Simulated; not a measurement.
**Is this Li₄SbPt stable against decomposition?**

All numbers below come from an electronic-structure code, DFT PBE, scalar-relativistic, plane waves, PAW. All cells share a 420 eV cutoff and Γ-centred k meshes spaced at most about 0.3 Å⁻¹ (about 0.25 or finer for metals, 2π included). No spin polarisation.

Formation energies are uncorrected and refer to the elements' standard structures at the same level.

All energies are static (0 K, no zero-point motion). These runs have no spin–orbit coupling, which can matter for Pt and Sb.

The competitors are the elements and 15 reference phases of this chemical system (from databases or known types, among them Li2Pt, Li2Sb, Li3Pt, Li3Sb, LiPt, LiPt2, LiPt3, LiPt7), relaxed at the same level; other known phases may be missing.

The candidate was reached from: ordered superstructure of bcc.

Space group P4/mmm (No. 123). a = 3.413 Å, b = 3.413 Å, c = 8.478 Å, α = 90.00°, β = 90.00°, γ = 90.00°
```csv
atom,site,symmetry,x,y,z
Li,2g,4mm,0.0000,0.0000,0.1869
Li,2h,4mm,0.5000,0.5000,0.6392
Sb,1c,4/mmm,0.5000,0.5000,0.0000
Pt,1b,4/mmm,0.0000,0.0000,0.5000
```

**Question.** Into what would it decompose?

**Answer.** Its formation energy is -0.430 eV/atom. The lowest competing mixture at this composition is this:

```tsv
phase	space group	source	share of atoms	ΔE_f (eV/atom)
LiPt	P-6m2 (No. 187)	Materials Project	0.3333	-0.613
Li3Sb	Fm-3m (No. 225)	COD	0.6667	-0.644
```

The mixture lies at -0.634 eV/atom, and the candidate lies 0.20 eV/atom above it. The candidate matches no cell in the subsets of the Crystallography Open Database and the Materials Project at hand. The margin is far too high for a likely synthesis.
